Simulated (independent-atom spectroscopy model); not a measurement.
# X-ray reflectivity of In / InP

Model calculation of the specular X-ray reflectivity by Parratt recursion with Névot-Croce roughness and Henke factors; no beam divergence or background; θ is the grazing angle of incidence, not 2θ. Photon energy 6930.3 eV; layers from the top.

```
layer  density (g/cm³)  thickness (nm)  roughness of its top (nm)
   In             6.68            8.48                       0.31
  InP             4.81       substrate                       0.97
```

```csv
θ (°),log₁₀ R
0.1,-0.03
0.15,-0.05
0.2,-0.07
0.25,-0.09
0.3,-0.14
0.35,-0.27
0.4,-0.51
0.45,-0.76
0.5,-1.02
0.55,-1.31
0.6,-1.62
0.65,-1.93
0.7,-2.19
0.75,-2.35
0.8,-2.41
0.85,-2.44
0.9,-2.48
0.95,-2.55
1,-2.65
1.05,-2.77
1.1,-2.91
1.15,-3.05
1.2,-3.19
1.25,-3.30
1.3,-3.38
1.35,-3.42
1.4,-3.46
1.45,-3.50
1.5,-3.55
1.55,-3.61
1.6,-3.68
1.65,-3.76
1.7,-3.85
1.75,-3.93
1.8,-4.00
1.85,-4.06
1.9,-4.12
1.95,-4.17
2,-4.21
2.05,-4.26
2.1,-4.31
2.15,-4.37
2.2,-4.42
2.25,-4.48
2.3,-4.54
2.35,-4.60
2.4,-4.65
2.45,-4.70
2.5,-4.75
2.55,-4.80
```

The reflectivity stays below one half from 0.4° on. Away from its ends the grid shows no minima deeper than 0.02 in log₁₀ R, and log₁₀ R is -4.8 at 2.55°.
